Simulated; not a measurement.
## How far is this Ti₃Cd from the hull?

All numbers below come from DFT PBE, scalar-relativistic, plane waves, PAW. Settings: cutoff 420 eV, Γ-centred meshes spaced at most about 0.3 Å⁻¹, and about 0.25 Å⁻¹ or finer for metals (2π included), Gaussian smearing. No spin polarisation.

Energies over the elements count from the elements' standard structures at the same level, with no fitted energy shifts.

Temperature and zero-point effects are left out.

The competitors are the elements and 4 reference phases of this chemical system (from databases or known types: Ti2Cd, Ti3Cd, TiCd, TiCd3), relaxed at the same level; other known phases may be missing.

The candidate was reached from: TbZr3 type (P-6m2).

Space group P-6m2 (No. 187). a = 2.968 Å, b = 2.968 Å, c = 9.627 Å, α = 90.00°, β = 90.00°, γ = 120.00°
| atom | site | symmetry | x | y | z |
| --- | --- | --- | --- | --- | --- |
| Ti | 1b | -6m2 | 0.0000 | 0.0000 | 0.5000 |
| Ti | 2i | 3m. | 0.6667 | 0.3333 | 0.2659 |
| Cd | 1a | -6m2 | 0.0000 | 0.0000 | 0.0000 |

Q: Into what would it decompose?

A: Its formation energy is 0.041 eV/atom. The lowest competing mixture at this composition is this:

```csv
phase,space group,source,share of atoms,ΔE_f (eV/atom)
Ti,-,element,0.2500,-0.0055
Ti2Cd,I4/mmm (No. 139),COD,0.7500,-0.078
```

The lowest database cell of Ti (-0.0055) lies slightly below the reference, hence the non-zero entry.

The mixture lies at -0.060 eV/atom, and the candidate lies 101 meV/atom above it (102 meV/atom from unrounded values). The candidate matches no cell in the subsets of the Crystallography Open Database and the Materials Project at hand. It is metastable at best. Whether it is a true minimum wasn't tested by phonons.
